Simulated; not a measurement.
An input:

Input:
```yaml
crystal:
  lattice:
    - [2.5467147057, 1.4703464209, 4.7732776004]
    - [-2.5467147057, 1.4703464209, 4.7732776004]
    - [0.0, -2.9406928418, 4.7732776004]
  atoms:
    - { symbol: Sn, position: [0.0, 0.0, 0.0] }
    - { symbol: Au, position: [0.6704052873, 0.6704052873, 0.6704052873] }
    - { symbol: Au, position: [0.3295947127, 0.3295947127, 0.3295947127] }
    - { symbol: Au, position: [0.5, 0.1728226473, 0.8271773527] }
    - { symbol: Au, position: [0.8271773526, 0.5, 0.1728226473] }
    - { symbol: Au, position: [0.1728226474, 0.8271773527, 0.5] }
kpoints:
  mp_grid: { grid: [10, 10, 10] }
  band_path:
    path:
      - [[0.0, 0.0, 0.0], [0.5, 0.5, 0.5], [0.7700754445, 0.2299245555, 0.5]]  # Γ-T-H_2
      - [[0.5, -0.2299245555, 0.2299245555], [0.5, 0.0, 0.0], [0.0, 0.0, 0.0], [0.3649622777, -0.3649622777, 0.0]]  # H_0-L-Γ-S_0
      - [[0.6350377223, 0.0, 0.3649622777], [0.5, 0.0, 0.5], [0.0, 0.0, 0.0]]  # S_2-F-Γ
    npoints: 16
basis: { xc_grid: 2 }
hamiltonian:
  xc: pbesol
  pseudopotentials: { kind: paw }
scf:
  n_extra_bands: 12
  convergence: { dr2_threshold: 0.0000000001 }
  occupations: { method: gaussian, width: 0.1 }
checkpoint: { write: metal.run }
output:
  forces: true
  stress: true
  eigenvalues: true
  cutoff_correction: 700 eV
  dos:
    e_range: [-15.0, 12.0]
    de: 0.05
    nscf_kmesh: { grid: [15, 15, 15] }
    projected: { site_lists: { cell: [Au, Sn] } }
```

**Question.** How many symmetry operations and irreducible k-points will the run report?

**Answer.** 6 operations, 116 of 1000 k-points.

**Question.** With a cutoff of 420 eV, how many plane waves at Γ?

**Answer.** 2121.

It took roughly 6 core-minutes on shared server cores.

Space group R32. The first step of the workflow began from a Materials Project structure, measured or hypothetical; the Crystallography Open Database files this formula in space group No. 155, but the cells were not matched. Its standing as an ambient phase is unchecked. Symmetry was held in the PBEsol relaxation; whether a distortion lowers the energy is not shown. Scalar-relativistic: spin–orbit coupling is off unless named, which matters more the heavier the elements.

Potentials: the later of the program's two PAW sets.

The program is a plane-wave DFT code.
